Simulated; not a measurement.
An input:

Input:
```yaml
crystal:
  lattice:
    - [-1.5796858977, 1.5796858977, 1.5796858977]
    - [1.5796858977, -1.5796858977, 1.5796858977]
    - [1.5796858977, 1.5796858977, -1.5796858977]
  atoms:
    - { symbol: W, position: [0.0, 0.0, 0.0] }
kpoints:
  mp_grid: { grid: [18, 18, 18] }
  band_path:
    path:
      - [[0.0, 0.0, 0.0], [0.5, -0.5, 0.5], [0.0, 0.0, 0.5], [0.0, 0.0, 0.0], [0.25, 0.25, 0.25], [0.5, -0.5, 0.5]]  # Γ-H-N-Γ-P-H
      - [[0.25, 0.25, 0.25], [0.0, 0.0, 0.5]]  # P-N
    npoints: 18
basis: { xc_grid: 2 }
hamiltonian:
  xc: pbe
  dispersion: d3bj
  pseudopotentials: { kind: paw }
scf:
  n_extra_bands: 8
  convergence: { dr2_threshold: 0.0000000001 }
  occupations: { method: gaussian, width: 0.1 }
checkpoint: { write: metal.run }
output:
  forces: true
  stress: true
  eigenvalues: true
  cutoff_correction: 700 eV
  dos:
    e_range: [-15.0, 12.0]
    de: 0.05
    nscf_kmesh: { grid: [28, 28, 28] }
    projected: { site_lists: { cell: [W] } }
```

Problem. How many symmetry operations and irreducible k-points will the run report?

Solution. 48 operations, 195 of 5832 k-points.

Problem. With a cutoff of 420 eV, how many plane waves at Γ?

Solution. 321.

It took around 11 core-seconds (rough) on shared server cores.

Space group Im-3m (bcc (W type)). The cell was relaxed with PBE+D3(BJ) under the symmetry of its start. No spin polarisation was allowed. The pairwise dispersion correction was not fitted to metals. Spin–orbit coupling is left out wherever it is not named.

Potentials: the later of the program's two PAW sets.

The program is a plane-wave DFT code.
